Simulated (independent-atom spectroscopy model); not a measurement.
Calculated for a thin film: kinematic factor at the mean atomic weight, Rutherford cross section in the laboratory frame with L'Ecuyer screening, area = atoms × cross section. Energy loss, isotope splitting and nuclear resonances are left out, resolution is ideal, and atoms about as light as the ion give no peak. Conditions: 2 MeV ⁴He ions, scattering angle 150°.

Q: Every element of the compound shows at least one peak. Which elements are present, and in what ratio?

| energy (keV) | relative intensity |
| --- | --- |
| 1252 | 29.9 |
| 1491 | 7.8 |
| 1703 | 100.0 |

In this model the signal per atom, relative to the largest, is 0.149 for the peak at 1252, 0.314 for the peak at 1491, 1.00 for the peak at 1703.

A: Nb₄VS₈. Assignments: 1252 S, 1491 V, 1703 Nb. Intensity over signal per atom gives S 29.9/0.149 ≈ 200, V 7.8/0.314 ≈ 25, Nb 100.0/1.00 ≈ 100, in the ratio 8 : 1 : 4.
